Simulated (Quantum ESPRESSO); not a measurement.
## Band energies of BiSb monolayer

```xyz
2
Lattice="4.1663 0.0000 0.0000 -2.0832 3.6082 0.0000 0.0000 0.0000 14.6000" Properties=species:S:1:pos:R:3 pbc="T T T"
Sb     0.0000     2.4054     0.8355
Bi     0.0000     0.0000    -0.8355
```

PBEsol (pw.x of Quantum ESPRESSO, ONCV potentials, scalar-relativistic); path ΓMKΓ; energies in eV from the valence-band maximum.

| k (1/Å) | point | band 11 | band 12 | band 13 | band 14 | band 15 | band 16 | band 17 | band 18 |
|---|---|---|---|---|---|---|---|---|---|
| 0.00 | Γ | -12.24 | -7.29 | -0.80 | 0.00 | 0.00 | 1.01 | 2.72 | 2.72 |
| 0.11 |  | -12.20 | -7.29 | -0.78 | -0.54 | -0.10 | 1.46 | 2.58 | 2.81 |
| 0.22 |  | -12.09 | -7.30 | -1.35 | -0.74 | -0.35 | 1.67 | 2.66 | 3.02 |
| 0.33 |  | -11.90 | -7.36 | -2.09 | -0.71 | -0.65 | 1.34 | 3.06 | 3.23 |
| 0.44 |  | -11.65 | -7.48 | -2.67 | -0.96 | -0.77 | 1.06 | 3.17 | 3.37 |
| 0.65 |  | -11.04 | -7.99 | -3.21 | -1.41 | -1.31 | 1.14 | 2.66 | 3.43 |
| 0.76 |  | -10.78 | -8.26 | -3.23 | -1.58 | -1.53 | 1.34 | 2.38 | 3.42 |
| 0.87 | M | -10.66 | -8.38 | -3.21 | -1.70 | -1.57 | 1.45 | 2.26 | 3.41 |
| 1.00 |  | -10.63 | -8.39 | -3.21 | -1.83 | -1.69 | 1.87 | 2.19 | 3.21 |
| 1.12 |  | -10.52 | -8.44 | -3.27 | -2.20 | -1.69 | 1.87 | 2.69 | 3.04 |
| 1.37 | K | -10.32 | -8.58 | -3.55 | -2.09 | -1.94 | 1.32 | 3.31 | 3.32 |
| 1.46 |  | -10.38 | -8.53 | -3.49 | -2.26 | -1.76 | 1.40 | 3.08 | 3.46 |
| 1.56 |  | -10.54 | -8.38 | -3.30 | -2.50 | -1.50 | 1.60 | 2.75 | 3.57 |
| 1.65 |  | -10.78 | -8.16 | -3.00 | -2.70 | -1.23 | 1.89 | 2.42 | 3.59 |
| 1.74 |  | -11.06 | -7.92 | -2.80 | -2.61 | -0.98 | 2.10 | 2.26 | 3.53 |
| 1.92 |  | -11.59 | -7.51 | -2.57 | -1.66 | -0.69 | 1.87 | 2.57 | 3.48 |
| 2.01 |  | -11.82 | -7.39 | -2.21 | -1.15 | -0.66 | 1.89 | 2.49 | 3.47 |
| 2.10 |  | -12.00 | -7.33 | -1.70 | -0.75 | -0.62 | 1.96 | 2.36 | 3.29 |
| 2.20 |  | -12.13 | -7.30 | -1.07 | -0.75 | -0.30 | 1.82 | 2.40 | 3.01 |
| 2.38 | Γ | -12.24 | -7.29 | -0.80 | 0.00 | 0.00 | 1.01 | 2.72 | 2.72 |

The PBEsol gap is direct, 1.01 eV at Γ. Another conduction extremum on the path lies within 0.02 eV, too close to call.

Spin-orbit coupling is left out; with 6p states at a band edge it can lower the gap by many tenths of an eV, most of a small gap.

Geometry relaxed with PBEsol.

This is a model layer cut from the bulk structure; whether it is stable on its own was not checked.
